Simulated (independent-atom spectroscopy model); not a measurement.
# Y₂CdSe₄: electron backscattering and penetration

Material: Y₂CdSe₄, density 4.98 g/cm³ (from a DFT-relaxed cell). Monte Carlo simulation with 6000 electron tracks, free-atom Dirac elastic cross sections and the Joy-Luo stopping power; no straggling, secondaries or channelling.

Beam tilt 0° from the normal.

```tsv
beam (keV)	backscatter coefficient	mean exit energy / beam energy	depth holding 99 % of tracks (nm)	median deposition depth (nm)	radius holding 90 % of exits (nm)
2	0.35	0.70	59	17	27
7	0.35	0.71	360	110	180
15	0.35	0.71	1200	360	650
```

Run: 0.86 s of CPU time on 1 thread of Intel(R) Xeon(R) Processor @ 2.60GHz (shared host), peak memory 0.87 GiB.
